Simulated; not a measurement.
# Calculated with an electronic-structure code: Ca2SnPd2, settings compared

Launch command:

```bash
dft run input.yaml --threads 1 --pin off --max-ram 2560MiB --backend cpu --events-out ev --progress --plain --runs-dir out
```

input.yaml:

```yaml
crystal:
  lattice:
    - [-5.205928, 0.0, 2.891589]
    - [0.0, 0.0, 5.783178]
    - [0.0, 7.965685, 2.891589]
  atoms:
    - { symbol: Pd, position: [0.82116, 0.56043, 0.25272] }
    - { symbol: Pd, position: [0.17884, 0.63431, 0.74728] }
    - { symbol: Pd, position: [0.67884, 0.63159, 0.75272] }
    - { symbol: Pd, position: [0.32116, 0.06315, 0.24728] }
    - { symbol: Sn, position: [0.0, 0.3574, 0.0] }
    - { symbol: Sn, position: [0.5, 0.6074, 0.5] }
    - { symbol: Ca, position: [0.83136, 0.97979, 0.40606] }
    - { symbol: Ca, position: [0.16864, 0.21721, 0.59394] }
    - { symbol: Ca, position: [0.66864, 0.06115, 0.90606] }
    - { symbol: Ca, position: [0.33136, 0.63585, 0.09394] }
  symmetry: { tolerance: 0.0003 }
kpoints:
  mp_grid: { grid: [4, 4, 4], shift: [0, 0, 0] }
magnetization:
  spin_polarized: false
scf:
  occupations: { method: fermi_dirac }
hamiltonian:
  pseudopotentials: { kind: paw }
  xc: r2scan
basis:
  ecutwfc: 500
output:
  forces: true
  stress: true
  eigenvalues: true
```

Origin of the cell: a known structure type with other elements, at an estimated volume, so it need not be a known compound.

The smearing width isn't typed, so it takes its default of 0.1 eV.

Output of this run (shortened):

```
Pseudopotentials: kind: paw
Pseudopotential: Pd, paw, valence charge 18, recommended cutoff 500 eV (meta_gga), Pd.paw
Pseudopotential: Sn, paw, valence charge 14, recommended cutoff 500 eV (meta_gga), Sn.paw
Pseudopotential: Ca, paw, valence charge 10, recommended cutoff 500 eV (meta_gga), Ca.paw
Functional definition: r2SCAN
  exchange = r2scan_x(k0 = k0, k1 = k1, a1 = a1)
  correlation = r2scan_c
Crystal: 10 atoms, lattice volume = 239.821 Å³
Basis set: ecut = 500 eV, 6101 PW (Γ), exchange–correlation on 180×180×256 points (64 copies of the dense FFT grid, shifted against one another)
Bands: 84, of which v1, the nominal top of the filled ones, is band 70 counted from 1 (69 counted from 0)
Symmetry: 4 space group operations
[… 11 lines left out …]
Initial density: superposition of atomic densities (neutral atoms: chi_scale 0, normalization atom), corrected by the library's trained network
Functional: x = r2scan, c = r2scan; τ floored in thin density (d = 2e-4 eV/Å³)
SCF iter   1: F=—  HF=-47314.815717 eV  Δρ=1.30e-2  dr2=6.78e-1  dr2_τ=8.09e-2  defer=1
SCF iter   2: F=—  HF=-47314.965263 eV  Δρ=6.07e-3  dr2=1.10e-1  dr2_τ=1.07e-2  defer=20
SCF iter   3: F=—  HF=-47314.955171 eV  Δρ=2.88e-3  dr2=5.80e-2  dr2_τ=1.04e-3  defer=20
SCF iter   4: F=—  HF=-47314.945843 eV  Δρ=1.14e-3  dr2=3.75e-3  dr2_τ=2.71e-4  defer=20
SCF iter   5: F=—  HF=-47314.945982 eV  Δρ=2.58e-4  dr2=4.27e-4  dr2_τ=1.32e-5  defer=20
SCF iter   6: F=—  HF=-47314.946026 eV  Δρ=8.17e-5  dr2=2.31e-5  dr2_τ=5.13e-7  defer=20
SCF iter   7: F=—  HF=-47314.945958 eV  Δρ=3.33e-5  dr2=5.97e-6  dr2_τ=1.66e-7  defer=20
SCF iter   8: F=—  HF=-47314.945959 eV  Δρ=1.35e-5  dr2=1.06e-6  dr2_τ=1.69e-8  defer=20
SCF iter   9: F=—  HF=-47314.945959 eV  Δρ=5.20e-6  dr2=1.51e-7  dr2_τ=3.66e-9  defer=20
SCF iter  10: F=-47314.945959 eV  HF=-47314.945959 eV  Δρ=1.19e-6  dr2=8.97e-9  dr2_τ=1.67e-10
SCF 1 converged in 10 iterations: F = -47314.945959 eV  dr2 = 8.97e-9
SCF converged after 10 iterations
Free energy (F): -47314.945959 eV
Harris-Foulkes:  -47314.945959 eV  (|F-HF|=4.00e-10)
Internal energy: -47314.845427 eV  (E = F + TS)
E sigma→0 (E₀):  -47314.895693 eV
Entropy (-TS):   -0.100532 eV (-10.053 meV/atom)
Fermi energy:    11.097378 eV
--- Per-component energies (eV) ---
  E_band       = -1910.513183
  E_kinetic    = 3554.305297
  E_local      = -16269.036484  (includes V_loc(G=0)·N_el)
  E_nonlocal   = 1055.434367
  E_hartree    = 6957.423026
  E_xc         = -1937.435706
  E_vxc        = -1919.583150  (∫ρ·V_xc dr)
  E_paw        = -26870.038777  (= ΣΔE_a)
  E_vpaw       = -2378.161534  (= ΣTr[D̂ρ^β])
  E_aug_tail   = 0.000424  (compensation charges beyond the density's cutoff)
  E_vtau       = 131.686867  (kinetic-family band-sum trace: ∫τ·v_τ [+ j·A + Jᵃ·Aᵃ] dr)
  E_ewald      = -13804.277207
  E_core_change = -1.220368  (= ΣΔE_core)
  E_smearing   = -0.100532  (= −TS)
  Σ components = -47314.945959   (vs F -47314.945959, Δ=0.00e0)
--- Forces (eV/Å), atoms counted from 1 ---
  atom   1  Pd    -0.194218    -0.051011     0.261116
[… 4 lines left out …]
  atom   6  Sn    -0.000000    -0.000000    -0.467364
  atom   7  Ca    -0.077011    -0.010312    -0.027429
  atom   8  Ca     0.077011     0.010312    -0.027429
  atom   9  Ca     0.077011    -0.010312    -0.027429
  atom  10  Ca    -0.077011     0.010312    -0.027429
  max |Σ_I F_I| component: 2.04e-5 eV/Å
--- Stress (GPa, compression-positive) ---
       -0.887005       0.000000      -0.000000
        0.000000       1.484622       0.000000
       -0.000000       0.000000      -1.713222
  P = ⅓ Tr σ = -0.3719 GPa (-3.719 kbar)
```

The same input was run again with these changes:

1. `scf.eigensolver.kind` default → davidson; `basis.precision` default → f64; `basis.xc_grid` default → 1
2. `scf.occupations.width` default → 0.15
3. `basis.ecutrho_ratio` default → 9; `kpoints.mp_grid.grid` [4, 4, 4] → [2, 2, 2]
4. `hamiltonian.hubbard` default → { sites: [{ species: Sn, l: f, u_eff: 4.0 }] }; `scf.max_iter` default → 100

```csv
run,end,SCF iterations,P (GPa),max force component (eV/Å),moment (μB),ΔE(σ→0) (meV/atom)
base,converged,10,-0.37,0.467,–,0
1,converged,10,-0.37,0.467,–,-0.40
2,converged,10,-0.35,0.458,–,1.30
3,converged,9,-0.04,0.607,–,61.65
4,input refused,0,–,–,–,–
```

Energies are compared only where functional, datasets, charge and starting cell are the same.

Not properties of the system: run 3 (too coarse or loose: `kpoints.mp_grid.grid` = [2, 2, 2]).

Caveats of the base run: the k mesh is coarse if the cell is a metal.

Time of the base run: 34 s on 1 thread of Intel(R) Xeon(R) 6975P-C (Granite Rapids) (shared host), peak memory 1.1 GiB, from the program's own first density.
